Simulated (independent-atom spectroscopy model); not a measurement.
Calculated: angle-resolved photoelectron peak ratio of a uniform film on a substrate, with effective attenuation lengths from TPP-2M inelastic mean free paths (nominal band gaps) corrected for elastic scattering by the single-scattering albedo, Dirac-Hartree-Slater cross sections, magic-angle geometry in the dipole approximation. Angles are from the surface normal. Film Al (2.6 g/cm³) on SiO₂ (2.2 g/cm³), photon energy 1486.7 eV, peaks Al 2s (film) and O 1s (substrate).

Attenuation lengths: 2.80 nm for the film peak in the film, 2.06 nm for the substrate peak in the film and 2.59 nm in the substrate.

Problem. The model is R = R∞·[1 − exp(−d/(L_f cos θ))]/exp(−d/(L_s cos θ)), with L_f and L_s the lengths of the film and substrate peaks in the film, and R∞ = 0.3680 the ratio of the two bulk signals. How thick is the film?

```csv
emission angle (°),film/substrate ratio
0,0.909
10,0.936
20,1.03
30,1.22
40,1.59
45,1.91
50,2.42
55,3.27
```

Solution. d = 2.8 nm. At normal emission 1 − exp(−d/L_f) = 0.632 and exp(−d/L_s) = 0.256, which gives R ≈ 0.909.
